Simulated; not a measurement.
How the vibrations of TiRh change with volume

These are results of an electronic-structure code, DFT LDA, scalar-relativistic, plane waves, PAW, not measurements. Cutoff 420 eV, 14×14×12 k-points (Γ-centred), Fermi-Dirac smearing of 0.15 eV. No spin polarisation. Phonons by linear response, acoustic sum rule imposed.

The cell, relaxed at this level:
```
Ti Rh
1.0
     2.90189    0.00000    0.00000
     0.00000    2.90189    0.00000
     0.00000    0.00000    3.34515
Ti Rh
1 1
Cartesian
  1.4509 1.4509 1.6726
  0.0000 0.0000 0.0000
```

In a metal, frequencies depend on the k mesh and the smearing, soft modes most.

Cells at 0.98 and 1.02 times the equilibrium volume were relaxed in shape and atoms as far as symmetry leaves them free; γ = −d ln ν / d ln V, modes matched by rank.

Question: Give the optical frequencies at Γ (cm⁻¹) at the three volumes and the mode Grüneisen parameters.

Answer:
```
0.98 V    V  1.02 V     γ  degeneracy
   198  188     178  2.76           2
   216  203     190  3.09           1
```

Question: What pressures hold the two strained cells, and what bulk modulus follows?

Answer: 4.69 GPa at 0.98 V and -4.21 GPa at 1.02 V, so B = −dP/d ln V ≈ 222 GPa.

Wall-clock times, where recorded: LDA cell relaxation (2 atoms), 30 s; LDA fixed-volume relaxation (2 runs, 2 atoms), 33 to 34 s each; LDA phonon run (3 runs), 99 s to 1.8 min each. They ran on one thread of Arm Neoverse V1. The times give a sense of scale, and aren't a controlled comparison. The hosts were shared, so the times are rough. The program was a development build.
